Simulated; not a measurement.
**How much do the gradients of SrCaLaBiO6 depend on the method?**

Cell: a Materials Project structure (computed, not necessarily an observed phase) whose atoms were relaxed with PBE, the cell held.

Space group Pc (No. 7); a = 5.9068, b = 6.1288, c = 10.3574 Å, β = 124.69°.

```
site  Wyckoff  site symmetry       x       y       z
  Sr       2a              1  0.7637  0.7964  0.7513
  Ca       2a              1  0.4995  0.7542  0.0011
  La       2a              1  0.2358  0.3071  0.7545
  Bi       2a              1  0.9999  0.2471  0.0006
  O9       2a              1  0.8928  0.9515  0.0658
 O10       2a              1  0.1294  0.4753  0.4318
 O13       2a              1  0.7662  0.4450  0.0522
 O14       2a              1  0.2350  0.9354  0.4403
 O17       2a              1  0.3404  0.6939  0.7376
 O18       2a              1  0.6372  0.2022  0.7648
```

One atom of each set is listed.

First run. Computed with an electronic-structure code: DFT, PBE, plane waves and PAW, scalar-relativistic, 420 eV cutoff, Γ-centred 5×4×3 k-points, Fermi–Dirac smearing 0.02 eV.

```csv
site,V_zz (10²¹ V/m²),η
Sr,-5.88,0.34
Ca,0.99,0.78
La,-13.17,0.77
Bi,-5.56,0.84
O9,9.12,0.19
O10,8.39,0.36
O13,8.86,0.35
O14,8.72,0.15
O17,9.01,0.11
O18,8.65,0.07
```

Second run. The same atoms and settings, except that the functional is r2SCAN and the cutoff is 500 eV.

Problem. Given the first result, estimate the second.

Solution. 

```csv
site,V_zz,η,change of V_zz
Sr,-6.05,0.35,-0.17
Ca,0.99,0.82,0.00
La,-13.35,0.77,-0.18
Bi,-5.79,0.85,-0.23
O9,9.34,0.20,+0.22
O10,8.63,0.35,+0.24
O13,9.20,0.34,+0.34
O14,9.01,0.17,+0.29
O17,9.28,0.09,+0.27
O18,8.88,0.04,+0.23
```

The largest change of V_zz is on O13, from 8.86 to 9.20. In per cent, |V_zz| changes by +3 on Sr, 0 on Ca, +1 on La, +4 on Bi, +2 to +4 on O (all sites that start above 0.5).

Spin–orbit coupling is left out, which by the program's warning shifts gradients at and beside heavy atoms such as Bi by some per cent, and by up to a factor of two.
For the second run: The largest force is 0.3 eV/Å, so the atoms aren't at the calculated equilibrium and relaxing them would move these values.

Cost: of two timed runs behind this (inputs of 20 atoms), the shorter took 3.9 min of wall time and the longer 6.1 min, on 2 threads of Intel Xeon at 2.5 GHz (Skylake/Cascade Lake). Launch command: `dft run input.yaml --threads 2 --pin off --max-ram 5120MiB --backend cpu --events-out ev --progress --plain --runs-dir out`. The hosts were shared, so the times are rough. The program was a development build.
